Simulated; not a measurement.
One crystal and one scan (energy against volume) at two levels, PBE (plane waves to 420 eV, PAW, scalar-relativistic) and PBEsol (plane waves to 420 eV, PAW, scalar-relativistic), each from its own relaxed cell and on its own mesh.

The crystal is hypothetical LaNbN3 (space group R3c); the cell is scaled evenly about its relaxed volume V₀.

Energies are smeared free energies. LaNbN3 is run without spin polarisation. LaNbN3 was placed on the given prototype; in this space group it isn't among the measured cells at hand, so it is a hypothetical phase, unless it forms under other conditions. LaNbN3 was relaxed with its symmetry unable to fall. The points do not follow one Birch-Murnaghan curve well, so no fit is quoted. With the shape held, the modulus is that of even scaling; a crystal free to change shape is softer. Both scans cover V/V₀ from 0.840 to 1.160.

```tsv
quantity	run 1	run 2
Lattice constant a (Å)	5.752	5.802
Lattice constant c (Å)	13.84	14.07
Relaxed volume (Å³/atom)	13.22	13.67
Pressure at the smallest volume (GPa)	49.8	46.0
Energy cost of the largest compression (meV/atom)	286	268
Energy cost of the largest expansion (meV/atom)	137	119
```

Question: Which run is which level?

Answer: Run 2 is PBE, run 1 is PBEsol. PBE gives the higher value for: lattice constant a; lattice constant c; relaxed volume. PBE gives the lower value for: pressure at the smallest volume; energy cost of the largest compression; energy cost of the largest expansion. Neither level is exact: the differences show how much the result hangs on the functional.

(Under strain, the slope of the energy per volume gives the stress and its curvature an elastic modulus.)
